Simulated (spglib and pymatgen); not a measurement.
Space group Cmcm (No. 63); a = 3.9939 Å, b = 9.9070 Å, c = 3.6675 Å, α = 90.00°, β = 90.00°, γ = 90.00°

```tsv
atom	site	symmetry	x	y	z
Sc	4c	m2m	0.0000	0.1392	0.7500
Si	4c	m2m	0.0000	0.5806	0.2500
```

**Question.** Decompose the zone-centre vibrations into irreducible representations and say which are IR or Raman active.

**Answer.** Point group mmm, 4 atoms in the primitive cell, 12 modes. Γ = 2Ag + 2B1g + 2B3g + 2B1u + 2B2u + 2B3u. Acoustic: B1u + B2u + B3u. IR active: B1u + B2u + B3u. Raman active: 2Ag + 2B1g + 2B3g. Silent: none. (Labels as in phonopy's character tables, standard setting.)

Coordinates from mp-9969 of the Materials Project (computed, not measured). (spglib and pymatgen; tolerance 0.01 Å.)
